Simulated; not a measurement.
Question: ZrO2 in space group Pca2_1 (No. 29; Zr on 4a, O on 4a, O on 4a) is relaxed with DFT-PBE with PAW potentials. What lattice parameters of the conventional cell result?

Answer: a = 5.324 Å, b = 5.098 Å, c = 5.128 Å.

Question: Give the free coordinates with the occupied sites.

Answer: In one choice of origin and axes:

```
atom  site  symmetry       x       y       z
----  ----  --------  ------  ------  ------
Zr      4a         1  0.4695  0.7343  0.2500
O       4a         1  0.2744  0.4656  0.0016
O       4a         1  0.6356  0.0648  0.1044
```

Question: Is it a metal or does it have a gap at this level?

Answer: A gap of 3.86 eV, indirect.

Symmetry was held in the PBE relaxation. The run is not spin-polarised. Scalar-relativistic: spin–orbit coupling is off unless named, which matters more the heavier the elements.

Potentials: the earlier of the program's two PAW sets.
